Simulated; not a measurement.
## Cs2Au and its competing phases

Level of theory: DFT PBE, scalar-relativistic, plane waves, PAW. Settings: cutoff 420 eV, Γ-centred meshes spaced at most about 0.3 Å⁻¹, and about 0.25 Å⁻¹ or finer for metals (2π included), Gaussian smearing. No spin polarisation.

Formation energies are uncorrected and refer to the elements' standard structures at the same level.

Temperature and zero-point effects are left out. Spin–orbit coupling, which can matter for Au, is left out.

The competitors are the elements and 1 reference phase of this chemical system (from databases or known types: CsAu), relaxed at the same level; other known phases may be missing.

The candidate was reached from: random cell.

```cif
data_structure
_symmetry_space_group_name_H-M 'F-43m'
_symmetry_Int_Tables_number 216
_cell_length_a 8.6987
_cell_length_b 8.6987
_cell_length_c 8.6987
_cell_angle_alpha 90.000
_cell_angle_beta 90.000
_cell_angle_gamma 90.000
_cell_volume 658.21
loop_
_atom_site_label
_atom_site_type_symbol
_atom_site_symmetry_multiplicity
_atom_site_Wyckoff_symbol
_atom_site_fract_x
_atom_site_fract_y
_atom_site_fract_z
_atom_site_occupancy
Cs1 Cs 4 a 0.00000 0.00000 0.00000 1
Cs2 Cs 4 d 0.25000 0.25000 0.75000 1
Au1 Au 4 c 0.25000 0.25000 0.25000 1
```

Question: Into what would it decompose?

Answer: Its formation energy is 0.037 eV/atom. The lowest competing mixture at this composition is this:

| phase | space group | source | share of atoms | ΔE_f (eV/atom) |
| --- | --- | --- | --- | --- |
| Cs | - | element | 0.3333 | -0.0025 |
| CsAu | Pm-3m (No. 221) | COD | 0.6667 | -0.321 |

The lowest database cell of Cs (-0.0025) lies slightly below the reference, hence the non-zero entry.

The mixture lies at -0.215 eV/atom, and the candidate lies 0.25 eV/atom above it. The candidate matches no cell in the subsets of the Crystallography Open Database and the Materials Project at hand. The margin is far too high for a likely synthesis.
